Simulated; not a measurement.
A run. Input:

Input:
```yaml
crystal:
  lattice:
    - [0.0, 2.8438987334, 2.8438987334]
    - [2.8438987334, 0.0, 2.8438987334]
    - [2.8438987334, 2.8438987334, 0.0]
  atoms:
    - { symbol: Pt, position: [0.0, 0.0, 0.0] }
    - { symbol: Pt, position: [0.25, 0.25, 0.25] }
kpoints:
  mp_grid: { grid: [12, 12, 12] }
  band_path:
    path:
      - [[0.0, 0.0, 0.0], [0.5, 0.0, 0.5], [0.625, 0.25, 0.625]]  # Γ-X-U
      - [[0.375, 0.375, 0.75], [0.0, 0.0, 0.0], [0.5, 0.5, 0.5], [0.5, 0.25, 0.75], [0.5, 0.0, 0.5]]  # K-Γ-L-W-X
    npoints: 18
basis: { xc_grid: 2 }
hamiltonian:
  xc: pbesol
  pseudopotentials: { kind: paw }
scf:
  n_extra_bands: 8
  convergence: { dr2_threshold: 0.0000000001 }
  occupations: { method: gaussian, width: 0.1 }
checkpoint: { write: metal.run }
output:
  forces: true
  stress: true
  eigenvalues: true
  cutoff_correction: 700 eV
  dos:
    e_range: [-15.0, 12.0]
    de: 0.05
    nscf_kmesh: { grid: [19, 19, 19] }
    projected: { site_lists: { cell: [Pt] } }
```

Output (shortened):

```
Pseudopotential: Pt, paw, valence charge 18
Functional definition: PBEsol
Crystal: 2 atoms, lattice volume = 46.002 Å³
Basis set: ecut = 420 eV, 893 PW (Γ), exchange–correlation on 54×54×54 points (8 copies of the dense FFT grid, shifted against one another)
Bands: 26, of which v1, the nominal top of the filled ones, is band 18 counted from 1 (17 counted from 0)
Symmetry: 48 space group operations
Space group: Fd-3m (ITA 227), of the structure as read, at distance tolerance 3.6e-5 Å
k-points: 72 of 1728
SCF iter   1: F=—  HF=-24765.092800 eV  |F-HF|=—  |Δ(HF+E_count)|=         —  Δρ=9.88e-3  dr2=3.77e-2  ethr=1.77e-3  ⟨swp⟩=5.4  Hψ=7969  notcnv=0  defer=57
preconditioner: auto → LDOS
SCF iter   2: F=—  HF=-24765.086708 eV  |F-HF|=—  |Δ(HF+E_count)|=   6.09e-3  Δρ=4.84e-3  dr2=8.70e-3  ethr=1.05e-4  ⟨swp⟩=2.0  Hψ=3553  notcnv=0  defer=190
SCF iter   3: F=—  HF=-24765.084761 eV  |F-HF|=—  |Δ(HF+E_count)|=   1.95e-3  Δρ=8.36e-4  dr2=3.93e-4  ethr=2.42e-5  ⟨swp⟩=2.8  Hψ=2875  notcnv=0  defer=190
SCF iter   4: F=—  HF=-24765.084672 eV  |F-HF|=—  |Δ(HF+E_count)|=   8.90e-5  Δρ=1.31e-4  dr2=1.32e-5  ethr=1.09e-6  ⟨swp⟩=2.4  Hψ=2475  notcnv=0  defer=190
SCF iter   5: F=—  HF=-24765.084666 eV  |F-HF|=—  |Δ(HF+E_count)|=   6.27e-6  Δρ=1.51e-5  dr2=1.10e-7  ethr=3.67e-8  ⟨swp⟩=2.1  Hψ=2263  notcnv=0  defer=190
SCF iter   6: F=—  HF=-24765.084664 eV  |F-HF|=—  |Δ(HF+E_count)|=   1.26e-6  Δρ=1.24e-6  dr2=3.80e-10  ethr=3.05e-10  ⟨swp⟩=2.0  Hψ=2468  notcnv=0  defer=190
SCF iter   7: F=-24765.084664 eV  HF=-24765.084664 eV  |F-HF|=3.64e-12  |Δ(HF+E_count)|=  6.51e-10  Δρ=1.94e-7  dr2=1.15e-11  ethr=1.00e-12  ⟨swp⟩=8.8  Hψ=7866  notcnv=0
SCF 1 converged in 7 iterations: F = -24765.084664 eV  dr2 = 1.15e-11
NSCF: frozen V_eff on 110 k-points
NSCF: frozen V_eff on 220 k-points
SCF converged after 7 iterations
Free energy (F): -24765.084664 eV
Harris-Foulkes:  -24765.084664 eV  (|F-HF|=3.64e-12)
Internal energy: -24765.058526 eV  (E = F + TS)
E sigma→0 (E₀):  -24765.071595 eV
Entropy (-TS):   -0.026139 eV (-13.069 meV/atom)
Estimated correction to a cutoff of 700 eV: -0.004093 eV
Fermi energy:    13.377645 eV
--- Per-component energies (eV) ---
  E_band       = -614.254029
  E_kinetic    = 1273.262972
  E_local      = -4642.910333  (includes V_loc(G=0)·N_el)
  E_nonlocal   = 407.036472
  E_hartree    = 1766.869884
  E_xc         = -517.486899
  E_vxc        = -600.496037  (∫ρ·V_xc dr)
  E_paw        = -18633.818275  (= ΣΔE_a)
  E_vpaw       = -584.887501  (= ΣTr[D̂ρ^β])
  E_aug_tail   = 0.000384  (compensation charges beyond the density's cutoff)
  E_ewald      = -4418.586693
  E_core_change = 0.573962  (= ΣΔE_core)
  E_smearing   = -0.026139  (= −TS)
  E_closure    =  0.000000  (closes the sum)
  Σ components = -24765.084664   (vs F -24765.084664, Δ=0.00e0)
  [band-id]    e_kinetic+e_local+e_nonlocal+2·e_hartree+e_vxc+e_vpaw+e_augmentation_tail = -614.254274   (vs E_band -614.254029, Δ=-2.45e-4)
--- Forces (eV/Å), atoms counted from 1 ---
  atom   1  Pt     0.00000000     0.00000000     0.00000000
  atom   2  Pt     0.00000000     0.00000000     0.00000000
  max |Σ_I F_I| component: 8.33e-17 eV/Å
--- Stress (GPa, compression-positive) ---
       -0.001376       0.000000       0.000000
        0.000000      -0.001376       0.000000
        0.000000       0.000000      -0.001376
  P = ⅓ Tr σ = -0.0014 GPa (-0.014 kbar)
--- Band table (eV; the first three rows and the last of 72) ---
  k-point 0: bands = ["-85.2821", "-85.1688", "-39.6285", "-39.6285", "-39.6285", "-39.1860", "-39.1860", "-39.1860", "5.9902", "8.6117", "8.6117", "8.7950", "8.7950", "8.7950", "11.3910", "11.3910", "11.3910", "13.2949", "13.2949", "23.9460", "23.9625", …
  k-point 1: bands = ["-85.2807", "-85.1703", "-39.6315", "-39.6315", "-39.6269", "-39.1879", "-39.1830", "-39.1830", "6.0979", "8.5066", "8.5066", "8.7845", "8.9368", "8.9368", "11.3281", "11.3770", "11.3770", "13.2926", "13.2926", "22.7950", "23.8247", …
  k-point 2: bands = ["-85.2765", "-85.1744", "-39.6395", "-39.6395", "-39.6225", "-39.1931", "-39.1748", "-39.1748", "6.4056", "8.4069", "8.4069", "8.7576", "9.1218", "9.1218", "11.1792", "11.3648", "11.3648", "13.2770", "13.2770", "20.6109", "23.6034", …
  k-point 71: bands = ["-85.2255", "-85.2255", "-39.7116", "-39.7116", "-39.4096", "-39.4096", "-39.1022", "-39.1022", "7.9997", "7.9997", "8.7668", "8.7668", "10.1432", "10.1432", "10.4414", "10.4414", "13.5893", "13.5893", "14.4679", "14.4679", "16.3288", …
```

Cost: about 22 core-seconds (a rough figure) on shared cores.

The start of the workflow was typed in or built on a structure type; neither database checked (COD, Materials Project) lists it. It is not the phase usual at ambient conditions (space group No. 225). The PBEsol relaxation kept the symmetry of its start. At this level the phase is mechanically unstable. The run is not spin-polarised. Scalar-relativistic: spin–orbit coupling is off unless named, which matters more the heavier the elements.

Potentials: the later of the program's two PAW sets.

The program is a plane-wave DFT code.
